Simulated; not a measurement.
GaN in space group P4_2/mnm (No. 136; Ga on 4g, N on 4f), DFT-PBEsol with PAW potentials. The conduction-band minimum lies at Γ, with 1 equivalent valley. Second derivatives d²E/dk² of the lowest band at one valley (eV·Å²), along Cartesian directions:

| direction | d²E/dk² |
|---|---|
| [100] | 43.52 |
| [010] | 43.52 |
| [001] | 43.56 |
| [110] | 43.52 |
| [101] | 43.55 |
| [011] | 43.55 |

Task: Find the principal effective masses, the density-of-states mass and the conductivity mass.

Result: Off-diagonal terms follow from H_xy = H[110] − (H_xx + H_yy)/2, and m*/mₑ = 7.620 eV·Å² over each eigenvalue: 0.17, 0.18, 0.18. One valley's DOS mass (m₁m₂m₃)^(1/3) = 0.18, conductivity mass 3/(Σ 1/mᵢ) = 0.18 mₑ.

Task: What effective density of states Nc follows at 300 K for parabolic valleys?

Result: Nc = 2.509e19 × 1 × (0.18)^(3/2) ≈ 1.9e18 cm⁻³.

Task: With the computed static dielectric constant 10.1 (mean of the diagonal), estimate a hydrogenic donor's binding energy and radius.

Result: E = 13.606 eV × 0.18/10.1² ≈ 24 meV; a = 0.529 Å × ε/m* ≈ 30 Å. Semilocal masses tend to be too small where the gap is.

The start of the workflow was typed in or built on a structure type; neither database checked (COD, Materials Project) lists it. It is not the phase usual at ambient conditions (space group No. 186, 216). The PBEsol relaxation kept the symmetry of its start; phonons on a q-mesh show no instability. Spin–orbit coupling is left out wherever it is not named.

Potentials: the earlier of the program's two PAW sets. The files were generated under PBE; for other functionals the program regenerates the frozen cores, and for LDA and PBEsol the local potential too.
